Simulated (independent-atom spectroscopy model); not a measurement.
## CeGe₂Pt: ion backscattering

Material: CeGe₂Pt, density 9.833 g/cm³ (from a DFT-relaxed cell). Calculated for a thin film: kinematic factor at the mean atomic weight, Rutherford cross section in the laboratory frame with L'Ecuyer screening, area = atoms × cross section. Energy loss, isotope splitting and nuclear resonances are left out, resolution is ideal, and atoms about as light as the ion give no peak.

Conditions: 3 MeV ⁷Li ions, scattering angle 170°.

| energy (keV) | assignment | relative intensity | kinematic factor | cross section (b/sr) |
| --- | --- | --- | --- | --- |
| 2042 | Ge | 33.5 | 0.6807 | 1.32 |
| 2459 | Ce | 55.5 | 0.8196 | 4.35 |
| 2601 | Pt | 100.0 | 0.8669 | 7.85 |

Question: How do the shares of the listed intensity compare with the atomic fractions?

Answer: Pt: 52.9 % of the intensity, 25.0 % of the atoms; Ce: 29.3 % of the intensity, 25.0 % of the atoms; Ge: 17.7 % of the intensity, 50.0 % of the atoms. The Rutherford cross section grows roughly as Z².
